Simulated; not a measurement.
TiO$_{2}$ in space group Pnma (No. 62; Ti on 4c, O on 4c, O on 4c), plane-wave PAW PBE. The conduction-band minimum lies at Γ, with 1 equivalent valley. Second derivatives d²E/dk² of the lowest band at one valley (eV·Å²), along Cartesian directions:

```
direction  d²E/dk²
---------  -------
[100]        4.380
[010]        4.996
[001]        1.066
[110]        4.690
[101]        2.724
[011]        3.034
```

**Question.** Find the principal effective masses, the density-of-states mass and the conductivity mass.

**Answer.** Off-diagonal terms follow from H_xy = H[110] − (H_xx + H_yy)/2, and m*/mₑ = 7.620 eV·Å² over each eigenvalue: 1.5, 1.7, 7.1. One valley's DOS mass (m₁m₂m₃)^(1/3) = 2.7, conductivity mass 3/(Σ 1/mᵢ) = 2.2 mₑ.

**Question.** What effective density of states Nc follows at 300 K for parabolic valleys?

**Answer.** Nc = 2.509e19 × 1 × (2.7)^(3/2) ≈ 1.1e20 cm⁻³.

**Question.** With the computed static dielectric constant 14.9 (mean of the diagonal), estimate a hydrogenic donor's binding energy and radius.

**Answer.** E = 13.606 eV × 2.2/14.9² ≈ 130 meV; a = 0.529 Å × ε/m* ≈ 3.6 Å. Semilocal masses tend to be too small where the gap is.

The workflow started from a Materials Project entry (that database holds measured and hypothetical structures alike); the Crystallography Open Database files this formula in space group No. 62, but the cells were not matched. It is not the phase usual at ambient conditions (space group No. 61, 136, 141). The cell was relaxed with PBE under the symmetry of its start; phonons on a q-mesh show no instability. No spin polarisation was allowed.

Potentials: the later of the program's two PAW sets.
